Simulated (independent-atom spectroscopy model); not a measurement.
Calculated: angle-resolved photoelectron peak ratio of a uniform film on a substrate, with effective attenuation lengths from TPP-2M inelastic mean free paths (nominal band gaps) corrected for elastic scattering by the single-scattering albedo, Dirac-Hartree-Slater cross sections, magic-angle geometry in the dipole approximation. Angles are from the surface normal. Film InP (4.26 g/cm³) on SiC (3.21 g/cm³), photon energy 9251.7 eV, peaks In 2p3/2 (film) and Si 1s (substrate).

Attenuation lengths: 8.94 nm for the film peak in the film, 11.6 nm for the substrate peak in the film and 11.2 nm in the substrate.

Task: The model is R = R∞·[1 − exp(−d/(L_f cos θ))]/exp(−d/(L_s cos θ)), with L_f and L_s the lengths of the film and substrate peaks in the film, and R∞ = 1.768 the ratio of the two bulk signals. How thick is the film?

| emission angle (°) | film/substrate ratio |
| --- | --- |
| 0 | 0.0963 |
| 10 | 0.0978 |
| 20 | 0.103 |
| 30 | 0.111 |
| 40 | 0.126 |
| 45 | 0.137 |
| 50 | 0.151 |
| 55 | 0.170 |

Result: d = 0.48 nm. At normal emission 1 − exp(−d/L_f) = 0.0523 and exp(−d/L_s) = 0.960, which gives R ≈ 0.0963.
